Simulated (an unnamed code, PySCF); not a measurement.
A molecule has these computed properties:

- atomisation energy (CCSD(T)/CBS(def2-TZVPP,def2-QZVPP) + [CCSDT(Q) - CCSD(T)]/def2-TZVPP + [CCSDTQ - CCSDT(Q)]/def2-SVP, the unnamed code; electronic, to ground-state atoms. No spin-orbit coupling) = 187.8 kcal/mol
- atomisation energy De (CCSD(T)/CBS(def2-TZVPPD,def2-QZVPPD), the unnamed code; geometry B3LYP-D3(BJ)/def2-TZVP (unnamed code). Frozen core, no spin-orbit coupling) = 784.0 kJ/mol
- highest occupied level (HF/def2-TZVPD, PySCF; gas phase, geometry PBE0-D3(BJ)/def2-TZVP) = -10.31 eV
- dipole moment (HF/def2-TZVPD, PySCF; gas phase, geometry PBE0-D3(BJ)/def2-TZVP) = 3.39 D
- mean static polarisability (HF/def2-TZVPD, PySCF; gas phase, geometry PBE0-D3(BJ)/def2-TZVP) = 67.3 bohr³
- mean static polarisability (PBE/def2-TZVPD, PySCF; gas phase, geometry PBE0-D3(BJ)/def2-TZVP) = 72.8 bohr³
- vertical ionisation energy (to the doublet) (RI-MP2/CBS(def2-TZVPPD,def2-QZVPPD)+[CCSD(T)-MP2]/def2-TZVPPD, the unnamed code; geometry B3LYP-D3(BJ)/def2-TZVP (unnamed code). Frozen core, no spin-orbit coupling) = 10.22 eV
- dipole moment (PBE/def2-TZVPD, PySCF; gas phase, geometry PBE0-D3(BJ)/def2-TZVP) = 3.08 D
- orbital gap (PBE/def2-TZVPD, PySCF; gas phase, geometry PBE0-D3(BJ)/def2-TZVP) = 3.19 eV

Which substance is it?
A. H3Sn+ (SMILES [SnH3+])
B. BaCl (SMILES [Cl][Ba], multiplicity 2)
C. Cl2Sn (SMILES [Cl][Sn][Cl])
D. HBCl (SMILES [BH]Cl, multiplicity 2)

C, Cl2Sn (SMILES [Cl][Sn][Cl]). The others differ: HBCl (SMILES [BH]Cl, multiplicity 2) has dipole moment 0.53 D (PBE/def2-TZVPD, PySCF; gas phase, geometry PBE0-D3(BJ)/def2-TZVPD) and mean static polarisability 33.3 bohr³ (PBE/def2-TZVPD, PySCF; gas phase, geometry PBE0-D3(BJ)/def2-TZVPD); BaCl (SMILES [Cl][Ba], multiplicity 2) has mean static polarisability 263 bohr³ (PBE/def2-TZVPD, PySCF; gas phase, geometry PBE0-D3(BJ)/def2-TZVPD) and dipole moment 4.87 D (PBE/def2-TZVPD, PySCF; gas phase, geometry PBE0-D3(BJ)/def2-TZVPD); H3Sn+ (SMILES [SnH3+]) has mean static polarisability 30.4 bohr³ (PBE/def2-TZVPD, PySCF; gas phase, geometry PBE0-D3(BJ)/def2-TZVPD) and orbital gap 4.56 eV (PBE/def2-TZVPD, PySCF; gas phase, geometry PBE0-D3(BJ)/def2-TZVPD).
